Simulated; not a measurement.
Input:

Input:
```yaml
crystal:
  lattice:
    - [0.0, 1.9901403519, 1.9901403519]
    - [1.9901403519, 0.0, 1.9901403519]
    - [1.9901403519, 1.9901403519, 0.0]
  atoms:
    - { symbol: Al, position: [0.0, 0.0, 0.0] }
kpoints:
  mp_grid: { grid: [18, 18, 18] }
basis: { xc_grid: 2 }
hamiltonian:
  xc: lda
  pseudopotentials: { kind: paw }
scf:
  occupations: { method: gaussian, width: 0.1 }
relax:
  f_tol: 0.01
  max_steps: 60
  cell: { stress_tol: 0.015 }
output: { eigenvalues: true }
```

Output (shortened):

```
Pseudopotential: Al, paw, valence charge 3
Functional definition: SPW92
Crystal: 1 atoms, lattice volume = 15.765 Å³
Basis set: ecut = 420 eV, 331 PW (Γ), exchange–correlation on 40×40×40 points (8 copies of the dense FFT grid, shifted against one another)
Bands: 6, of which v1, the nominal top of the filled ones, is band 2 counted from 1 (1 counted from 0)
Symmetry: 48 space group operations
Space group: Fm-3m (ITA 225), of the structure as read, at distance tolerance 2.5e-5 Å
k-points: 195 of 5832
SCF iter   1: F=—  HF=-512.877061 eV  |F-HF|=—  |Δ(HF+E_count)|=         —  Δρ=3.45e-3  dr2=1.77e-3  ethr=1.77e-3  ⟨swp⟩=4.8  Hψ=10273  notcnv=0
preconditioner: auto → none
SCF iter   2: F=—  HF=-512.876415 eV  |F-HF|=—  |Δ(HF+E_count)|=   6.46e-4  Δρ=1.56e-3  dr2=3.52e-4  ethr=5.92e-5  ⟨swp⟩=1.0  Hψ=2730  notcnv=0
SCF iter   3: F=—  HF=-512.876266 eV  |F-HF|=—  |Δ(HF+E_count)|=   1.49e-4  Δρ=4.16e-5  dr2=1.20e-7  ethr=1.17e-5  ⟨swp⟩=2.0  Hψ=1360  notcnv=0
SCF iter   4: F=—  HF=-512.876266 eV  |F-HF|=—  |Δ(HF+E_count)|=   4.43e-7  Δρ=5.15e-6  dr2=2.08e-9  ethr=4.01e-9  ⟨swp⟩=1.1  Hψ=1087  notcnv=0
iter 5 did not close the SCF: its close was put off for the readings that it lacked (scf_convergence_deferred on its scf_iter line)
SCF iter   5: F=-512.876266 eV  HF=-512.876266 eV  |F-HF|=1.14e-13  |Δ(HF+E_count)|=  9.74e-10  Δρ=9.56e-8  dr2=9.09e-13  ethr=6.93e-11  ⟨swp⟩=1.5  Hψ=1198  notcnv=0
SCF iter   6: F=-512.876266 eV  HF=-512.876266 eV  |F-HF|=0.00e0  |Δ(HF+E_count)|=  3.41e-13  Δρ=6.07e-9  dr2=4.68e-15  ethr=1.00e-12  ⟨swp⟩=2.5  Hψ=3978  notcnv=0
SCF 1 converged in 6 iterations: F = -512.876266 eV  dr2 = 4.68e-15
relax step   1: F+E_penalty+E_count = -512.87626601 eV  Δ(F+E_penalty+E_count) = +0.000e0 eV  max|allowed force component| = 0.000e0 eV/Å  Δτ_max = 0.0000 Å  P = +0.205 GPa  Ω = 15.765 Å³  (6 SCF iters, dr2 threshold 1.00e-7 eV, accepted)
Crystal: 1 atoms, lattice volume = 15.803 Å³
iter 1 solved again at ethr=2.51e-8 eV; its pass at ethr=3.10e-3 eV (dr2=7.52e-7 eV) is discarded
SCF iter   1: F=—  HF=-512.876273 eV  |F-HF|=—  |Δ(HF+E_count)|=         —  Δρ=7.35e-5  dr2=8.24e-7  ethr=2.51e-8  ⟨swp⟩=2.6  Hψ=11170  notcnv=0
preconditioner: auto → none
SCF iter   2: F=—  HF=-512.876272 eV  |F-HF|=—  |Δ(HF+E_count)|=   7.99e-7  Δρ=3.56e-5  dr2=1.91e-7  ethr=2.51e-8  ⟨swp⟩=1.0  Hψ=1170  notcnv=0
SCF iter   3: F=-512.876272 eV  HF=-512.876272 eV  |F-HF|=4.21e-12  |Δ(HF+E_count)|=   2.51e-7  Δρ=4.20e-7  dr2=1.88e-11  ethr=3.33e-9  ⟨swp⟩=3.3  Hψ=2930  notcnv=0
SCF 2 converged in 3 iterations: F = -512.876272 eV  dr2 = 1.88e-11
relax step   2: F+E_penalty+E_count = -512.87627216 eV  Δ(F+E_penalty+E_count) = -6.149e-6 eV  max|allowed force component| = 0.000e0 eV/Å  Δτ_max = 0.0000 Å  P = +0.001 GPa  Ω = 15.803 Å³  energy of the carried Pulay correction = -1.863e-5 eV  (3 SCF iters, …
Crystal: 1 atoms, lattice volume = 15.803 Å³
iter 1 solved again at ethr=2.19e-9 eV; its pass at ethr=3.10e-3 eV (dr2=6.57e-8 eV) is discarded
SCF iter   1: F=—  HF=-512.876296 eV  |F-HF|=—  |Δ(HF+E_count)|=         —  Δρ=2.81e-6  dr2=1.19e-10  ethr=2.19e-9  ⟨swp⟩=3.3  Hψ=14006  notcnv=0
preconditioner: auto → none
SCF iter   2: F=—  HF=-512.876296 eV  |F-HF|=—  |Δ(HF+E_count)|=  4.46e-10  Δρ=1.42e-6  dr2=3.09e-11  ethr=3.98e-12  ⟨swp⟩=1.2  Hψ=1211  notcnv=0
SCF iter   3: F=-512.876296 eV  HF=-512.876296 eV  |F-HF|=2.27e-13  |Δ(HF+E_count)|=  1.83e-10  Δρ=1.13e-8  dr2=1.63e-14  ethr=1.00e-12  ⟨swp⟩=2.8  Hψ=4371  notcnv=0
SCF 3 converged in 3 iterations: F = -512.876296 eV  dr2 = 1.63e-14
relax step   3: F+E_penalty+E_count = -512.87629591 eV  Δ(F+E_penalty+E_count) = -2.374e-5 eV  max|allowed force component| = 0.000e0 eV/Å  Δτ_max = 0.0000 Å  P = +0.004 GPa  Ω = 15.803 Å³  stress off target by 4.21e-3 GPa  SCF on the basis re-selected at …
basis re-selected at this cell: Δ(F+E_penalty+E_count) = -2.374e-5 eV, ΔP = +0.003 GPa vs the last step
SCF converged after 3 iterations
Stability not checked: this state was not tested for a lower state beside it, because too few of the mixer's solves of this state at the end of the SCF gave a …
Free energy (F): -512.876296 eV
Harris-Foulkes:  -512.876296 eV  (|F-HF|=2.27e-13)
Internal energy: -512.873312 eV  (E = F + TS)
E sigma→0 (E₀):  -512.874804 eV
Entropy (-TS):   -0.002984 eV (-2.984 meV/atom)
Fermi energy:    8.180746 eV
--- Per-component energies (eV) ---
  E_band       = 10.999734
  E_kinetic    = 23.506524
  E_local      = 9.944403  (includes V_loc(G=0)·N_el)
  E_nonlocal   = 11.029469
  E_hartree    = 0.107969
  E_xc         = -39.619916
  E_vxc        = -29.656044  (∫ρ·V_xc dr)
  E_paw        = -443.317283  (= ΣΔE_a)
  E_vpaw       = -4.040552  (= ΣTr[D̂ρ^β])
  E_aug_tail   = -0.000004  (compensation charges beyond the density's cutoff)
  E_ewald      = -74.580189
  E_core_change = 0.055717  (= ΣΔE_core)
  E_smearing   = -0.002984  (= −TS)
  E_closure    = 0.000000  (closes the sum)
  Σ components = -512.876296   (vs F -512.876296, Δ=0.00e0)
  [band-id]    e_kinetic+e_local+e_nonlocal+2·e_hartree+e_vxc+e_vpaw+e_augmentation_tail = 10.999734   (vs E_band 10.999734, Δ=-5.07e-8)
--- Forces (eV/Å), atoms counted from 1 ---
  atom   1  Al     0.00000000     0.00000000     0.00000000
  max |Σ_I F_I| component: 0.0 eV/Å
--- Stress (GPa, compression-positive) ---
        0.004209       0.000000       0.000000
        0.000000       0.004209       0.000000
        0.000000       0.000000       0.004209
  P = ⅓ Tr σ = 0.0042 GPa (0.042 kbar)
--- Band table (eV; the first three rows and the last of 195) ---
  k-point 0: bands = ["-3.2055", "20.8798", "20.8798", "20.8798", "22.6577", "22.6577"]
  k-point 1: bands = ["-3.1193", "19.4318", "20.6106", "20.6106", "23.0577", "23.0577"]
  k-point 2: bands = ["-2.8613", "17.2080", "20.1346", "20.1346", "23.2918", "23.8951"]
  k-point 194: bands = ["6.8665", "7.8080", "8.1592", "9.6370", "22.8850", "24.3384"]
--- Relaxed structure (2 steps of the walk, 2 accepted, 1 SCFs on fresh bases) ---
  F+E_penalty+E_count = -512.87629591 eV   max|allowed force component| = 0.000e0 eV/Å   (the final SCF, on the basis selected at the relaxed cell)
  cell:  # Å, volume = 15.8031 Å³
    - [0.0, 1.9917604795395776, 1.9917604795395776]
    - [1.9917604795395776, 0.0, 1.9917604795395776]
    - [1.9917604795395776, 1.9917604795395776, 0.0]
  atoms:
    - { symbol: Al, position: [0.0, 0.0, 0.0] }
```

Cost: roughly 6 core-seconds on shared cores.

The cell was relaxed with LDA under the symmetry of its start.

Potentials: the later of the program's two PAW sets.

The program is a plane-wave DFT code.
